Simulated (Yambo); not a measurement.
A free-standing MoSe$_{2}$ monolayer (symmetry P-6m2, slab cell 16.3 Å high) under biaxial strain of -1.5 % in the plane; a = b = 3.2194 Å, c = 16.3000 Å, α = β = 90.00°, γ = 120.00°. With the G0W0 scissor the direct gap on the mesh is 2.53 eV.

Task: Does this run resolve the lowest exciton, and if so, what are its energy and binding? (Yambo, PBEsol bands; 18×18×1 mesh, 6 valence and 4 conduction bands, static screening with 52 bands and a 3 Ry block, scissor 0.78 eV, Tamm-Dancoff, stochastic integration of W near q = 0.)

Result: No. The lowest state covers only about 5 of the 324 k points, and no second mesh confirms it, so this run can't vouch for its energy or binding. The scissor comes from a G0W0 run whose convergence isn't established. Spin-orbit splittings are left out.

The standard potential for Se keeps a d shell in the valence without the s and p states of that shell. In tests on such compounds this moved G0W0 gaps by up to about 0.9 eV, so absolute quasiparticle energies here are unreliable; differences between settings are what counts.

Geometry strained from the cell relaxed with PBEsol, atoms relaxed again.
